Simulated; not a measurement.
CeRu$_{2}$:
```
CeRu2
1.0
    0.00000     3.76085     3.76085
    3.76085     0.00000     3.76085
    3.76085     3.76085     0.00000
Ce Ru
2 4
Cartesian
  3.76085   3.76085   3.76085
  5.64128   5.64128   5.64128
  0.94021   0.94021   0.94021
  0.94021   2.82064   2.82064
  2.82064   2.82064   0.94021
  2.82064   0.94021   2.82064
```

Relaxed with r²SCAN. Special points in fractions of this cell's reciprocal vectors: Γ (0.000, 0.000, 0.000); X (0.500, 0.000, 0.500); U (0.625, 0.250, 0.625); K (0.375, 0.375, 0.750); L (0.500, 0.500, 0.500); W (0.500, 0.250, 0.750).

Task: List the band energies nearest the Fermi level at these points for DFT-r²SCAN with PAW potentials.

Result: In eV from the Fermi level; about four levels below and three above (degenerate sets whole), none deeper than 8.9 eV; points with the same levels are listed once.

```
k                          below                above
-  -----------------------------  -------------------
Γ  -0.39 -0.39 -0.39 -0.21 -0.21       0.32 0.32 0.32
X        -0.22 -0.22 -0.03 -0.03  0.52 0.52 0.60 0.60
U        -1.25 -0.83 -0.75 -0.67       0.05 0.35 0.46
L  -1.60 -1.60 -0.82 -0.49 -0.49  0.10 0.10 0.18 0.18
W        -0.82 -0.82 -0.71 -0.71  0.15 0.15 0.52 0.52
```

Space group Fd-3m (cubic Laves (MgCu2 type)). The workflow started from a Materials Project entry (that database holds measured and hypothetical structures alike); the Crystallography Open Database files this formula in space group No. 227, but the cells were not matched. Its standing as an ambient phase is unchecked. The cell was relaxed with r²SCAN under the symmetry of its start; whether a distortion lowers the energy is not shown. The run is not spin-polarised. The 4f shell is in the valence. No Hubbard U is applied. Spin–orbit coupling is left out wherever it is not named.

Potentials: the later of the program's two PAW sets.
